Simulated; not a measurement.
Na2Te:
Space group Fm-3m (No. 225); a = b = c = 7.279 Å, α = β = γ = 90.00°

```json
[
 {"atom": "Na", "site": "8c", "symmetry": "-43m", "x": "0.2500", "y": "0.2500", "z": "0.2500"},
 {"atom": "Te", "site": "4a", "symmetry": "m-3m", "x": "0.0000", "y": "0.0000", "z": "0.0000"}
]
```
(The calculation used a cell of 3 atoms; values per cell refer to that cell.)

This is the r²SCAN-relaxed structure.

Task: All from the unnamed program at the r²SCAN level (PAW), unless another level is named. Give the hole effective mass with spin–orbit coupling, band 1 of 2 at the edge.

Result: 1.5 along [100], 2.9 along [110], 3.8 along [111] (mₑ).

Task: What about the electron effective mass with spin–orbit coupling?

Result: 0.24 mₑ (isotropic).

Task: Give the formation energy from the elements (no fitted shifts).

Result: -109 kJ/mol-atom.

Task: What about the band gap?

Result: 2.67 eV (direct).

The first step of the workflow began from a Materials Project structure, measured or hypothetical; the Crystallography Open Database files this formula in space group No. 225, but the cells were not matched. Its standing as an ambient phase is unchecked. The r²SCAN relaxation kept the symmetry of its start; its stability against distortions is not shown here. The references are the lowest solids computed at this level, not always the standard phases. Scalar-relativistic: spin–orbit coupling is off unless named, which matters more the heavier the elements.

Potentials: the later of the program's two PAW sets.
